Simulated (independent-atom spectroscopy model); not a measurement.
## X-ray fluorescence of LiNbO₃

Material: LiNbO₃, density 4.65 g/cm³ (nominal value). Calculated with the Sherman equation for a thick sample under monochromatic light: primary fluorescence only, ideal detector. Only a fixed set of main lines is modelled (Kα, Kβ; from Sc Lℓ, Lη, Lα, Lβ1-4,6,15, Lγ1-3; from Gd Mα and Mβ, which are rough), and Siegbahn partners within 80 eV are merged at their weighted mean. Lines under 1 keV or 0.3 % are left out.

Conditions: 8.048 keV photons, incidence 30°, take-off 60° from the surface.

| energy (keV) | assignment | relative intensity | depth (μm) |
| --- | --- | --- | --- |
| 1.902 | Nb Lℓ | 2.9 | 1.8 |
| 1.996 | Nb Lη | 0.97 | 2.0 |
| 2.166 | Nb Lα1,2 | 100.0 | 2.3 |
| 2.257 | Nb Lβ1 | 40.5 | 2.5 |
| 2.312 | Nb Lβ6 | 0.73 | 2.6 |
| 2.329 | Nb Lβ3,4 | 15.6 | 2.7 |
| 2.367 | Nb Lβ2,15 | 2.9 | 2.8 |
| 2.462 | Nb Lγ1 | 0.49 | 1.2 |
| 2.664 | Nb Lγ2,3 | 0.98 | 1.1 |

The depth is the 1/e sampling depth of each line in this geometry.

No peak is listed for Li, O: its lines are not excited, lie outside the range or fall under the cut.
